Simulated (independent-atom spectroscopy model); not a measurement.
**FeP₂: neutron scattering length density**

Material: FeP₂, density 5.206 g/cm³ (from a DFT-relaxed cell). Computed from tabulated neutron scattering lengths and cross sections; absorption goes as the wavelength, and magnetic scattering is left out.

Input settings:

```yaml
task: "neutron"
elements: ["Fe", "P"]
counts: [1, 2]
density: 5.206   # g/cm^3
wavelength: 1.54   # A
hydrogen: "none present"
```

Wavelength 1.54 Å.

```
Scattering length density                                : 5.25 × 10⁻⁶ Å⁻²
Critical q                                               : 0.0162 Å⁻¹
Absorption coefficient                                   : 0.0662 cm⁻¹
Incoherent coefficient                                   : 0.0109 cm⁻¹
N × coherent cross section (no crystal structure)        : 0.475 cm⁻¹
1/e length, absorption and incoherent                    : 130 mm
X-ray scattering length density at Cu Kα (rₑNΣf₁, Henke) : 41.6 × 10⁻⁶ Å⁻²
```
